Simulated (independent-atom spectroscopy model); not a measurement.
**X-ray reflectivity of LiF / WSe₂ / Nb / SiO₂**

Simulated: specular X-ray reflectivity by Parratt recursion with Névot-Croce roughness and Henke factors; no beam divergence or background; θ is the grazing angle of incidence, not 2θ. Photon energy 8047.8 eV; layers from the top.

```
layer  density (g/cm³)  thickness (nm)  roughness of its top (nm)
  LiF             2.56            7.89                       0.84
 WSe₂              8.8            23.5                       0.51
   Nb             8.06            44.6                       0.44
 SiO₂              2.2       substrate                       0.98
```

| θ (°) | log₁₀ R |
| --- | --- |
| 0.06 | 0.00 |
| 0.07 | 0.00 |
| 0.08 | 0.00 |
| 0.09 | 0.00 |
| 0.1 | 0.00 |
| 0.11 | 0.00 |
| 0.12 | 0.00 |
| 0.13 | -0.01 |
| 0.14 | -0.01 |
| 0.15 | -0.01 |
| 0.16 | -0.01 |
| 0.17 | -0.01 |
| 0.18 | -0.01 |
| 0.19 | -0.01 |
| 0.2 | -0.01 |
| 0.21 | -0.01 |
| 0.22 | -0.02 |
| 0.23 | -0.02 |
| 0.24 | -0.02 |
| 0.25 | -0.02 |
| 0.26 | -0.03 |
| 0.27 | -0.03 |
| 0.28 | -0.04 |
| 0.29 | -0.04 |
| 0.3 | -0.05 |
| 0.31 | -0.06 |
| 0.32 | -0.08 |
| 0.33 | -0.10 |
| 0.34 | -0.12 |
| 0.35 | -0.15 |
| 0.36 | -0.19 |
| 0.37 | -0.26 |
| 0.38 | -0.39 |
| 0.39 | -0.61 |
| 0.4 | -0.82 |
| 0.41 | -0.97 |
| 0.42 | -1.00 |
| 0.43 | -1.24 |
| 0.44 | -1.22 |
| 0.45 | -1.19 |
| 0.46 | -1.45 |
| 0.47 | -1.56 |
| 0.48 | -1.35 |
| 0.49 | -1.39 |
| 0.5 | -1.68 |
| 0.51 | -1.70 |
| 0.52 | -1.46 |
| 0.53 | -1.45 |
| 0.54 | -1.69 |
| 0.55 | -1.90 |
| 0.56 | -1.69 |
| 0.57 | -1.57 |
| 0.58 | -1.69 |
| 0.59 | -2.01 |
| 0.6 | -2.08 |
| 0.61 | -1.84 |
| 0.62 | -1.76 |
| 0.63 | -1.91 |
| 0.64 | -2.24 |
| 0.65 | -2.28 |

The reflectivity stays below one half from 0.38° on. Away from its ends the grid shows 5 minima deeper than 0.02 in log₁₀ R, and log₁₀ R is -2.3 at 0.65°.
